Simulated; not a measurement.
In the unnamed program at the r²SCAN level (PAW), VSi₂ in the hexagonal phase (P6_222; V on 3d, Si on 6j) relaxes to a = 4.530 Å, c = 6.326 Å. Its formation energy from the elements is -0.46 eV/atom, with no fitted shifts.

Electronic character: metallic (no gap).

The bulk modulus is 187 GPa. The relaxed-ion elastic constants in GPa are C11 = 402, C12 = 55.2, C13 = 79.4, C33 = 472, C44 = 147. The elastic constants imply a Debye temperature near 828 K. The highest mode at Γ lies at 434 cm⁻¹. Bader charges are V +0.89, Si -0.44 e.

The cell was relaxed with r²SCAN under the symmetry of its start; of distortions, only those at the zone centre were tested. No spin polarisation was allowed. As this level gives no gap, shear constants depend on the k-mesh and smearing (Fermi–Dirac, 0.1 eV here). As this level gives no gap, phonon frequencies hold no LO–TO term and depend on the k-mesh and smearing (Fermi–Dirac, 0.1 eV here). The references are the lowest solids computed at this level, not always the standard phases.

Potentials: the later of the program's two PAW sets.
